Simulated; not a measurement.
**Which starts lead to the lowest B3As4 cell?**

Computed with DFT PBE, scalar-relativistic, plane waves, PAW. The screen uses 420 eV, coarse Γ-centred meshes (up to 0.6 Å⁻¹ on the start cell), Gaussian smearing of 0.2 eV, tolerances of 0.08 eV/Å and 0.8 GPa and 16 steps at most, with the symmetry of each start kept. No spin polarisation. Energies are free energies per atom, good to about 0.1 eV/atom between metallic cells, end volumes are rough, and groups of ends are read at 0.1 Å.

The candidates are structure types from databases with the species swapped, cells proposed by chemical analogy and random cells on Wyckoff sites, with guessed sizes.

```
 #                     made from                            sites  V start (Å³/atom)
 1   proposed by analogy (P-43m)                      B 3c; As 4e               16.1
 2            Ni3Sn4 cell (C2/m)              B 2a, 4i; As 4i, 4i               14.9
 3            Sn4As3 cell (R-3m)              B 3a, 6c; As 6c, 6c               16.0
 4   proposed by analogy (I-42m)                  B 4d, 2b; As 8i               16.1
 5            Ti4H3 cell (P-42m)              B 1a, 1c, 1d; As 4n               16.4
 6   proposed by analogy (P-3m1)  B 2d, 2d, 2c; As 2d, 2c, 2d, 2d               16.1
 7         random sites (I4/mmm)              B 4e, 2a; As 4c, 4d               20.5
 8          random sites (P-62m)              B 2d, 1b; As 3f, 1a               16.2
 9          random sites (P-62m)                  B 3f; As 1a, 3f               18.0
10   proposed by analogy (I-43d)                    B 12b; As 16c               16.1
11             W3N4 cell (Pm-3m)                  B 3c; As 1b, 3d               13.7
12          random sites (P-62m)                      B 3g; As 4h               20.4
13          random sites (P-6m2)              B 2i, 1e; As 3k, 1c               17.1
14           random sites (I4mm)                  B 4b, 2a; As 8d               17.3
15         random sites (P6/mmm)              B 2e, 1b; As 3g, 1a               19.5
16          random sites (Im-3m)                      B 6b; As 8c               18.6
17           random sites (P3m1)                  B 3d; As 3d, 1a               21.0
18         random sites (P6/mmm)              B 2e, 1a; As 3f, 1b               16.5
19             Fe3S4 cell (R-3m)              B 3b, 6c; As 6c, 6c               15.8
20         random sites (P6/mmm)                  B 2c, 1b; As 4h               16.6
21  proposed by analogy (P6_3/m)                  B 6h; As 6h, 2c               16.1
22           random sites (Immm)          B 4i, 2c; As 2a, 4h, 2d               20.0
23            Nb3S4 cell (P-3m1)              B 2c, 1b; As 2d, 2d               14.8
24           random sites (Immm)                  B 4g, 2c; As 8k               17.3
25             Ni3O4 cell (Cmmm)              B 4f, 2a; As 4h, 4i               17.7
26          random sites (P-6m2)              B 1b, 2g; As 2g, 2i               16.3
27          random sites (P-6m2)              B 2g, 1e; As 2h, 2g               20.9
```

Question: Rank the ends, and say which starts fall together.

Answer: The lowest end has space group P-43m (No. 215) and 15.6 Å³/atom; only candidate 1 reaches it. The lowest start before relaxing, candidate 1, is that one. 3 other ends lie within 0.1 eV/atom of it, so the top isn't resolved yet.

```
 #  E start (eV/atom)  E end (eV/atom)  end group  V end (Å³/atom)       finished  same end as
 1               0.01             0.00      P-43m             15.6            yes            -
 4               0.04             0.01      I-42m             15.6            yes            -
10               0.03             0.03      I-43d             15.7            yes            -
 6               0.11             0.08      P-3m1             15.9            yes            -
21               0.20             0.13     P6_3/m             17.0            yes            -
23               0.77             0.13      P-3m1             16.0  stopped early            -
 3               0.81             0.27       R-3m             16.1            yes            -
17               2.74             0.28       P3m1             17.8            yes            -
19               0.62             0.30       R-3m             17.1            yes            -
 2               1.00             0.33       C2/m             14.2  stopped early            -
 5               0.55             0.38      P-42m             16.6            yes            -
25               0.71             0.50       Cmmm             13.9            yes            -
 7               1.31             0.53     I4/mmm             14.8            yes            -
14               1.65             0.56     I4/mmm             22.0            yes            -
24               1.06             0.64       Immm             14.7            yes            -
26               4.31             0.65      P-6m2             27.2            yes            -
11               0.66             0.66      Pm-3m             13.8            yes            -
 9               4.36             0.78      P-62m             16.1            yes            -
12               1.04             0.79     P6/mmm             24.2            yes            -
27               4.11             0.81      P-6m2             18.1  stopped early            -
15               1.63             0.81     P6/mmm             24.1            yes            -
13               1.27             0.82      P-6m2             22.1            yes            -
18               3.10             0.84     P6/mmm             24.3            yes           15
22               3.21             0.87       Immm             17.6            yes            -
16               1.35             1.08      Im-3m             14.0            yes            -
20               1.21             1.10     P6/mmm             18.0            yes            -
 8               2.53             1.16      P-62m             15.7            yes            -
```

Energies count from the lowest end; groups are read at 0.1 Å. Cells stopped early, at the step cap or the time limit, are upper bounds. Ends are matched loosely, so a merged end can be a slightly distorted copy, and ends listed apart can be strained forms of one structure.

No dispersion correction is applied, so the spacing and binding between layers, chains or molecules are poorly described (P-3m1), and this can change margins and order among such cells. The runs shown took about 27 CPU minutes on Arm Neoverse V1, a shared host. Some types were kept out of the candidates beforehand, so the set may lack a known form.
